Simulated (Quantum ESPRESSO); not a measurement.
```
CELL_PARAMETERS angstrom
     -3.47334     3.47334     3.47334
      3.47334    -3.47334     3.47334
      3.47334     3.47334    -3.47334
ATOMIC_POSITIONS crystal
  Na 0.00000 0.50000 0.50000
  Na 0.50000 0.00000 0.50000
  Na 0.50000 0.50000 0.00000
  P  0.00000 0.00000 0.00000
  S  0.34168 0.00000 0.00000
  S  0.00000 0.00000 0.34168
  S  0.00000 0.34168 0.00000
  S  0.65832 0.65832 0.65832
```
The cell comes from the Materials Project (a computed structure). It is Na3PS4 in I-43m; whether this form has been observed was not checked. Stability against distortions was not tested. Forces on the atoms reach 0.16 eV/Å at this level.

With PBE (a modified build of Quantum ESPRESSO; gradients by PAW reconstruction on its ground state; JTH PAW datasets, 30 Ha):

| quantity | PBE |
|---|---|
| Vzz Na (a.u.) | -0.117 |
| Vzz S (a.u.) | 1.924 |

Cores are frozen. Against all-electron runs on small test molecules, this scheme's |Vzz| missed by −3 % on S. Na had no test against all-electron runs. The structure is static (0 K, no zero-point motion).

What does the LDA, on its own JTH datasets and the same geometry, give?


```csv
quantity,LDA,LDA − PBE
Vzz Na (a.u.),-0.104,+0.013
Vzz S (a.u.),1.912,-0.011
```

As single numbers, gradients under 0.02 a.u. lie near what cutoff and mesh leave (some 0.003 a.u. in our sweeps).
